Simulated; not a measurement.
Y₂CN₂O₂ in space group P-3m1 (No. 164; Y on 2d, C on 1a, N on 2c, O on 2d) under volume change, plane-wave PAW r²SCAN, shape and atoms relaxed at each volume.

```json
[
 {"V (Å³/atom)": "12.660", "E − E(relaxed) (meV/atom)": "53.8", "P (GPa)": "14.96", "gap on the k-mesh (eV)": "4.50"},
 {"V (Å³/atom)": "13.078", "E − E(relaxed) (meV/atom)": "22.6", "P (GPa)": "9.15", "gap on the k-mesh (eV)": "4.47"},
 {"V (Å³/atom)": "13.495", "E − E(relaxed) (meV/atom)": "5.3", "P (GPa)": "4.21", "gap on the k-mesh (eV)": "4.43"},
 {"V (Å³/atom)": "13.912", "E − E(relaxed) (meV/atom)": "0.0", "P (GPa)": "0.00", "gap on the k-mesh (eV)": "4.38"},
 {"V (Å³/atom)": "14.330", "E − E(relaxed) (meV/atom)": "4.8", "P (GPa)": "-3.58", "gap on the k-mesh (eV)": "4.32"},
 {"V (Å³/atom)": "14.747", "E − E(relaxed) (meV/atom)": "18.1", "P (GPa)": "-6.61", "gap on the k-mesh (eV)": "4.26"},
 {"V (Å³/atom)": "15.165", "E − E(relaxed) (meV/atom)": "38.8", "P (GPa)": "-9.15", "gap on the k-mesh (eV)": "4.15"}
]
```

Problem. What does a third-order Birch–Murnaghan fit give for V₀, B₀ and B′?

Solution. V₀ = 13.91 Å³/atom, B₀ = 129 GPa, B′ = 4.4.

Problem. How does the gap respond to pressure near equilibrium?

Solution. dE_g/d ln V ≈ -1.9 eV, so dE_g/dP = −(dE_g/d ln V)/B₀ ≈ 15 meV/GPa (for the gap sampled on this mesh).

The first step of the workflow began from a Materials Project structure, measured or hypothetical; the Crystallography Open Database copy checked does not list it. Whether it is the stable phase at ambient conditions was not checked. The r²SCAN relaxation kept the symmetry of its start; whether a distortion lowers the energy is not shown. No spin polarisation was allowed. Scalar-relativistic: spin–orbit coupling is off unless named, which matters more the heavier the elements.

Potentials: the later of the program's two PAW sets.
